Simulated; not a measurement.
IrC (rock salt), relaxed with PBE (plane waves, PAW): a = 4.3946 Å, b = 4.3946 Å, c = 4.3946 Å, α = 90.00°, β = 90.00°, γ = 90.00°.

```
Property              Result
--------------------  ------
ΔH_f (eV/atom)          1.44
B₀ by P(V) fit (GPa)     313
```

The same phase is relaxed and computed with r²SCAN in the same code. What are the cell and these values now?

a = b = c = 4.3801 Å, α = β = γ = 90.00°.

- ΔH_f (eV/atom) = 1.44
- B₀ by P(V) fit (GPa) = 330

Typed or built starts, not in the databases checked: IrC, rock salt. Unstable at this level: IrC, rock salt with r²SCAN. All cells were relaxed under the symmetry of their starts (and spin orders); stability against distortions was not tested throughout. Named crystals with no word on spin ran without spin polarisation. Scalar-relativistic: spin–orbit coupling is off unless named, which matters more the heavier the elements.

Potentials: the earlier of the program's two PAW sets. The files were generated under PBE; for other functionals the program regenerates the frozen cores, and for LDA and PBEsol the local potential too.

The program is a plane-wave DFT code.

Formation energies count from the lowest solids of the elements computed at the same level, not from gases.
